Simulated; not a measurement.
Input:

Relaxed FeS$_{2}$ (marcasite type, space group Pnnm):

```
CELL_PARAMETERS angstrom
      4.36732     0.00000     0.00000
      0.00000     5.33312     0.00000
      0.00000     0.00000     3.34446
ATOMIC_POSITIONS crystal
  Fe 0.00000 0.00000 0.00000
  Fe 0.50000 0.50000 0.50000
  S  0.20715 0.37442 0.00000
  S  0.70715 0.12558 0.50000
  S  0.29285 0.87442 0.50000
  S  0.79285 0.62558 0.00000
```

Scan: atom 4 (S, nearest neighbour Fe at 2.192 Å; its periodic images, 3.3 Å or more away, move with it) is displaced along Cartesian z, direction (0.000, 0.000, 1.000) in Cartesian axes, by s. The other atoms stay.

The numbers are results of PBEsol (plane waves to 420 eV, PAW, scalar-relativistic), not measurements. k mesh 6×5×8 (Γ-centred), Fermi-Dirac smearing 0.05 eV. E stands for the smeared free energy. Left out: 2 of 11 points, with atoms too close for the PAW data. As the smearing reaches across the gap at some points, energies and forces of such displacements shift with the k mesh and the smearing. FeS2 is run without spin polarisation. FeS2 was relaxed with its symmetry unable to fall. Relaxed FeS2 has the space group of a phase filed in the COD or a table of measured cells, and wasn't matched to it further. The zero of ΔE is the undisplaced structure.

The scan covers s from -0.528 to 0.528 Å in 9 points.

Problem. Is the energy the same for equal positive and negative displacements?

Solution. Even: the same for both signs. With its periodic images moving along, the atom's site symmetry in this cell is m.

Problem. What is the force constant k = d²E/ds² of this move at s = 0?

Solution. 12.8 eV/Å².

(For displaced atoms, the force is minus the slope of the energy, and its curvature is a force constant, which sets phonon frequencies.)
